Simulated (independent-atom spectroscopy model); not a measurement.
k-ratios are calculated against notional pure-element standards by Monte Carlo with 8000 tracks; absorption is included, secondary fluorescence is not, and H to Be give no line.

Question: At 25 keV and take-off angle 40° a compound of density 10.474 g/cm³ gives the k-ratios Hf Lα 0.540, Zn Kα 0.453. It holds only these elements. What is its simplest formula?

Answer: The composition follows by iterating the matrix correction: HfZn₂, with mass fractions Hf 57.7 %, Zn 42.3 %. The matrix corrections, mass fraction over k-ratio, are Hf 1.07, Zn 0.93; the escaping fractions of the generated X-rays are Hf 0.94, Zn 0.95.

Run: 0.62 s of CPU time on 1 thread of Intel(R) Xeon(R) Processor @ 2.60GHz (shared host), peak memory 0.87 GiB. The time includes the standards where they had not yet been cached.
